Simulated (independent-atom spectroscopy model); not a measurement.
**X-ray fluorescence of NaSi₃BO₈**

Material: NaSi₃BO₈, density 2.682 g/cm³ (from a DFT-relaxed cell). Simulated primary fluorescence of a thick homogeneous sample (Sherman equation, xraylib cascade cross sections); no secondary enhancement or detector response. Only a fixed set of main lines is modelled (Kα, Kβ; from Sc Lℓ, Lη, Lα, Lβ1-4,6,15, Lγ1-3; from Gd Mα and Mβ, which are rough), and Siegbahn partners within 80 eV are merged at their weighted mean. Lines under 1 keV or 0.3 % are left out.

Conditions: 15 keV photons, incidence 45°, take-off 45° from the surface.

```
energy (keV)  assignment  relative intensity  depth (μm)
       1.041    Na Kα1,2                 1.7        0.96
       1.740    Si Kα1,2               100.0         3.0
       1.836    Si Kβ1,3                 3.2         3.5
```

The depth is the 1/e sampling depth of each line in this geometry.

Q: How do the shares of the listed intensity compare with the atomic fractions?

A: Si: 98.4 % of the intensity, 23.1 % of the atoms; Na: 1.6 % of the intensity, 7.7 % of the atoms. Excitation, fluorescence yield and absorption in the matrix differ from line to line. No peak is listed for B, O (not excited, outside the range or under the cut).
